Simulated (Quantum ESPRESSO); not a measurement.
```
CELL_PARAMETERS angstrom
      7.73441     0.00000     0.00000
      0.00000     7.73441     0.00000
      0.00000     0.00000     5.71582
ATOMIC_POSITIONS crystal
  Rb 0.50000 0.00000 0.00000
  Rb 0.00000 0.50000 0.00000
  Sr 0.00000 0.00000 0.50000
  Sr 0.50000 0.50000 0.50000
  Cl 0.00000 0.00000 0.00000
  Cl 0.50000 0.50000 0.00000
  Cl 0.67324 0.17324 0.50000
  Cl 0.32676 0.82676 0.50000
  Cl 0.82676 0.67324 0.50000
  Cl 0.17324 0.32676 0.50000
```
The cell comes from the Materials Project (a computed structure). It is RbSrCl3 in P4/mbm; whether this form has been observed was not checked. Stability against distortions was not tested.

A lattice sum over point charges, one formal value an element (Rb +1, Sr +2, Cl -1), with no Sternheimer factor, costs far less than a self-consistent run. Taken along the main axis of each site's self-consistent tensor, it gives:

| site | V along that axis, point charges (a.u.) |
|---|---|
| Sr (atoms 3, 4) | 0.001 |
| Cl1 (atoms 5, 6) | 0.033 |
| Cl2 (atoms 7, 8, 9, 10) | 0.029 |

Q: How do the values of the PAW reconstruction of the field gradient on a scalar-relativistic PBE ground state (a modified build of Quantum ESPRESSO, JTH datasets) compare?

A: 
| site | Vzz, PAW (a.u.) | PAW over point charges |
|---|---|---|
| Sr | 0.043 | – |
| Cl1 | 0.219 | 6.6 |
| Cl2 | 0.257 | 8.8 |
  Cores are frozen. Against all-electron runs on small test molecules, this scheme's |Vzz| missed by −3 to −9 % on Cl. Rb, Sr had no test against all-electron runs.
